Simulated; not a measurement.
YbBPd₃:
```xyz
5
Lattice="4.2741 0.0000 0.0000 0.0000 4.2741 0.0000 0.0000 0.0000 4.2741" Properties=species:S:1:pos:R:3 pbc="T T T"
Pd     0.0000     2.1370     2.1370
Pd     2.1370     0.0000     2.1370
Pd     2.1370     2.1370     0.0000
Yb     0.0000     0.0000     0.0000
B      2.1370     2.1370     2.1370
```
Starting moments (μB, in the order of the atoms Pd Pd Pd Yb B): 0.0 0.0 0.0 0.3 0.1.

Relaxed with r²SCAN. Special points in fractions of this cell's reciprocal vectors: Γ (0.000, 0.000, 0.000); X (0.000, 0.500, 0.000); M (0.500, 0.500, 0.000); R (0.500, 0.500, 0.500).

**Question.** List the band energies nearest the Fermi level at these points for r²SCAN (plane waves, PAW).

**Answer.** In eV from the Fermi level; about four levels below and three above (degenerate sets whole), none deeper than 8.9 eV; points with the same levels are listed once.

```csv
k,below,above
Γ ↑,-0.56 -0.47 -0.47 -0.47,2.94 2.94 5.88
X ↑,-0.53 -0.52 -0.52 -0.51,0.69 0.69 2.81
M ↑,-0.53 -0.53 -0.53 -0.52 -0.24 -0.24,2.60 3.28 3.28
R ↑,-0.59 -0.59 -0.59 -0.56,0.67 0.67 0.67
Γ ↓,-0.31 -0.31 -0.31 -0.14 -0.14 -0.14,2.97 2.97 5.92
X ↓,-0.34 -0.10 -0.07 -0.07,0.72 0.72 2.84
M ↓,-0.40 -0.40 -0.35 -0.35 -0.35,0.00 0.02 0.02
R ↓,-0.43 -0.43 -0.43 -0.10 -0.10 -0.10,0.72 0.72 0.72
```

Space group Pm-3m (cubic perovskite). The workflow started from an entry of the Crystallography Open Database (COD). Its standing as an ambient phase is unchecked. The relaxed cell edge, 4.274 Å, is far longer than the measured 4.088 Å filed in COD, so the levels belong to this expanded, fully boron-filled model cell and may differ from those of the real sample. The r²SCAN relaxation kept the symmetry of its start; whether a distortion lowers the energy is not shown. Magnetic state: ferromagnetic, the only order run, not a proven ground state. The 4f shell is in the valence, and the state reached may lie above the lowest one. Other orbital occupations within this spin state were not tried. No Hubbard U is applied. Spin–orbit coupling is left out wherever it is not named.

Potentials: the later of the program's two PAW sets.
